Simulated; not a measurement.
MgF$_{2}$ (space group Pa-3)

```
MgF2
1.0
    4.86783     0.00000     0.00000
    0.00000     4.86783     0.00000
    0.00000     0.00000     4.86783
Mg F
4 8
Direct
  0.00000   0.50000   0.50000
  0.50000   0.50000   0.00000
  0.50000   0.00000   0.50000
  0.00000   0.00000   0.00000
  0.34103   0.15897   0.84103
  0.65897   0.84103   0.15897
  0.15897   0.84103   0.34103
  0.84103   0.15897   0.65897
  0.84103   0.34103   0.15897
  0.15897   0.65897   0.84103
  0.65897   0.65897   0.65897
  0.34103   0.34103   0.34103
```

The slice is a {100} plane (indices of the conventional cell) through the point (0.659, 0.841, 0.159) (fractional), spanned by u = [100] and v = [010] in vectors of this cell: u (4.87 Å) and v (4.87 Å, at 90° to u). It covers one period; positions are fractions (u, v).

Computed with LDA (plane waves to 420 eV, PAW, scalar-relativistic). k mesh 6×6×6. These are valence fields of a PAW run, semicore shells included where kept as valence: close to a nucleus they are smooth pseudo fields. MgF2 was relaxed with its symmetry unable to fall. This structure of MgF2 comes from the Materials Project and wasn't matched to a measured cell, so whether it has been observed is unchecked; the measured ambient cells at hand have space group No. 136.

Three fields on this plane, each scaled to ten steps between its own extremes (0 low, 9 high; the total valence density on a logarithmic scale, the potential cut 8 eV below its top; x marks points blanked near nuclei; v = 0 in the bottom row):

Map A
```
|xxxxx9643356788876422359xxxx|
|xxxxx8532245677765322358xxxx|
|xxxx964212345666543112469xxx|
|xxx97421011344443321013579xx|
|9986431000012233211001245789|
|6654321000001111110001234566|
|4444333211000000001112344444|
|3445565542100000111234555543|
|45688998643100001234456xx544|
|579xxxxx974210013455667xx644|
|79xxxxxxx9642112456777776545|
|8xxxxxxxxx852123567888765446|
|9xxxxxxxxx963224578998765446|
|9xxxxxxxxx963224678998754346|
|8xxxxxxxxx963224578887653335|
|7xxxxxxxxx853223567776543235|
|69xxxxxxx9742112456665432123|
|469xxxxx97531011234444321012|
|3468999876421001122322110001|
|2345666654321000111111000001|
|3344444444432111000000000123|
|6554433455554322110000012345|
|998654445xx65443211000124678|
|xxx975445xx766554310012479xx|
|xxxx975456777776542111369xxx|
|xxxxx8644567788765321257xxxx|
|xxxxx9644467899876422358xxxx|
|xxxxx9643457899876432369xxxx|
```

Map B
```
|xxxxx9400024678764200038xxxx|
|xxxxx8300013566653100037xxxx|
|xxxx962000123343321000269xxx|
|xxx96310000111211100001379xx|
|9874200000000000000000002579|
|4320000000000000000000000023|
|0000001000000000000000000000|
|0001244421000000000000000000|
|02468898641000000010000xx000|
|158xxxxx974100001232000xx000|
|48xxxxxxx9620001245420000000|
|6xxxxxxxxx830001467752000001|
|8xxxxxxxxx940002578875200002|
|9xxxxxxxxx940002578986410003|
|8xxxxxxxxx940002467876420003|
|7xxxxxxxxx830001356665320003|
|59xxxxxxx9620001233433210002|
|268xxxxx97410000011211100000|
|0246899852100000000000000000|
|0001344200000000000000000000|
|0000000000000000000000000001|
|4311000000000000000000001244|
|886420000xx00001000000013689|
|xxx851000xx000232100001379xx|
|xxxx940000000245431000269xxx|
|xxxxx7100000257764200037xxxx|
|xxxxx8300002478875200038xxxx|
|xxxxx9400014689875200048xxxx|
```

Map C
```
|xxxxx7666555567889999998xxxx|
|xxxxx7877777777889999887xxxx|
|xxxx889888888889999887766xxx|
|xxx88999999999999987765545xx|
|7778999999999999987654333335|
|5689999999999999987532000123|
|4688999999999999876420000002|
|3678999999999999875300000001|
|35678998999999998753000xx000|
|346xxxxx989999998753000xx000|
|35xxxxxxx9999999875300000001|
|3xxxxxxxxx999999875310000002|
|5xxxxxxxxx999999876541000123|
|7xxxxxxxxx999999877753333345|
|7xxxxxxxxx889999988765555566|
|7xxxxxxxxx788999988877777778|
|88xxxxxxx6677889999888888889|
|998xxxxx54556778999999999999|
|9998776433334567899999999999|
|9998754210002356899999999999|
|9988652000000246789999999999|
|9987641000000035789999999999|
|987653000xx00025689999999989|
|xxx653000xx000256899999989xx|
|xxxx531000000035789999999xxx|
|xxxxx3200000013578999999xxxx|
|xxxxx5321000135678999999xxxx|
|xxxxx7543333357778999999xxxx|
```

**Question.** Assign the maps to these fields: electron localisation function (ELF); valence electron density; electrostatic potential energy of an electron, from the cell's mean.

**Answer.** A is the valence electron density; B is the electron localisation function (ELF); C is the electrostatic potential energy of an electron, from the cell's mean.
